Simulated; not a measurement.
**Two-dimensional Rh, first-principles data**

Rh:
```
Rh
1.0
    2.55024     0.00000     0.00000
   -1.27512     2.20857     0.00000
    0.00000     0.00000    26.00000
Rh
1
Direct
  0.00000   0.00000   0.50000
```
The run is spin-polarised; directions of the spins, atom by atom: ↑.
Free-standing layer in the xy plane with vacuum along z and no interaction between images.

Method: r²SCAN+D4 in a plane-wave PAW code. Lattice and atoms are relaxed at this level; other levels are named.

Structure:

| Item | Result |
|---|---|
| In-plane lattice | a = 2.550 Å |
| Distance between the outermost nuclei | 0.00 Å |

Electronic structure:

| Quantity | Result |
|---|---|
| Electronic character | metallic |
| Work function | 5.61 eV |

Magnetism:

| Item | Result |
|---|---|
| Magnetic order | ferromagnetic |
| Net moment | 1.28 μB per atom |

Space group P6/mmm (flat triangular-type). The layer was typed in or built on a layer type; whether it exists free-standing was not checked. It is flat by the symmetry kept. The r²SCAN+D4 relaxation kept the symmetry of its start; its stability against distortions is not shown here. The final state is ferromagnetic, chosen from 2 collinear starts compared on coarse meshes (ties went to the first, and starts can fall back to one state), not a proven ground state. Other orbital occupations within this spin state were not tried. The pairwise dispersion correction was not fitted to metals.

Potentials: the later of the program's two PAW sets.
